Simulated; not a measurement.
Total density of states per atom from the unnamed program at the r²SCAN+D4 level (PAW), in 0.25 eV bins, energy from the Fermi level:

```
E (eV) | states/eV/atom
    -7.15 |  0.00
    -6.90 | # 0.11
    -6.65 | # 0.16
    -6.40 | ####### 1.12
    -6.15 | ############# 2.14
    -5.90 | ################### 3.24
    -5.65 | #################### 3.37
    -5.40 | ######## 1.27
    -5.15 | ######################## 3.94
    -4.90 | ############## 2.27
    -4.65 | ################ 2.61
    -4.40 | ####################### 3.80
    -4.15 | ############### 2.55
    -3.90 | ####################### 3.87
    -3.65 | ############################## 5.02
    -3.40 | ################### 3.11
    -3.15 | ############ 2.07
    -2.90 | #### 0.66
    -2.65 | # 0.12
    -2.40 | # 0.16
    -2.15 | # 0.24
    -1.90 | ## 0.26
    -1.65 | ## 0.27
    -1.40 | ## 0.27
    -1.15 | ## 0.27
    -0.90 | ## 0.27
    -0.65 | ## 0.27
    -0.40 | ## 0.26
    -0.15 | ## 0.26
     0.10 | ## 0.26
     0.35 | ## 0.28
     0.60 | ## 0.33
     0.85 | ## 0.36
     1.10 | ## 0.36
     1.35 | ## 0.33
     1.60 | ## 0.33
     1.85 | ## 0.33
     2.10 | ### 0.48
     2.35 | ## 0.37
     2.60 | ## 0.32
     2.85 | ## 0.29
     3.10 | ## 0.27
     3.35 | ## 0.25
     3.60 | # 0.24
     3.85 | # 0.22
     4.10 | # 0.22
     4.35 | ## 0.31
```

Task: Which compound is it?
A. Ag, buckled honeycomb layer
B. Cu, buckled honeycomb layer
C. Mo, buckled honeycomb layer
D. Ru, buckled honeycomb layer

Result: A, Ag, buckled honeycomb layer

Space group P-3m1 (buckled honeycomb). The Ag layer is buckled so strongly (2.45 Å between its two atomic planes, 2.81 Å between neighbours within a plane) that it is in effect a close-packed bilayer. The layer was typed in or built on a layer type; whether it exists free-standing was not checked. Symmetry was held in the r²SCAN+D4 relaxation; its stability against distortions is not shown here. No spin polarisation was allowed. The pairwise dispersion correction was not fitted to metals. Spin–orbit coupling is left out wherever it is not named.

Potentials: the later of the program's two PAW sets.
